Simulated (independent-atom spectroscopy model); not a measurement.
## Angle-resolved photoemission from 0.35 nm Ir on Si

Calculated: angle-resolved photoelectron peak ratio of a uniform film on a substrate, with effective attenuation lengths from TPP-2M inelastic mean free paths (nominal band gaps) corrected for elastic scattering by the single-scattering albedo, Dirac-Hartree-Slater cross sections, magic-angle geometry in the dipole approximation. Angles are from the surface normal. Film Ir (22.05 g/cm³) on Si (2.33 g/cm³), photon energy 1486.7 eV, peaks Ir 4d5/2 (film) and Si 2s (substrate).

Attenuation lengths: 1.01 nm for the film peak in the film, 1.11 nm for the substrate peak in the film and 2.75 nm in the substrate.

The ratio is R = R∞·[1 − exp(−d/(L_f cos θ))]/exp(−d/(L_s cos θ)), with L_f and L_s the first two lengths and R∞ = 5.781 the ratio of the bulk signals, which holds the third.

| emission angle (°) | film/substrate ratio |
| --- | --- |
| 0 | 2.32 |
| 10 | 2.36 |
| 20 | 2.50 |
| 30 | 2.75 |
| 40 | 3.18 |
| 45 | 3.50 |
| 50 | 3.94 |
| 55 | 4.55 |
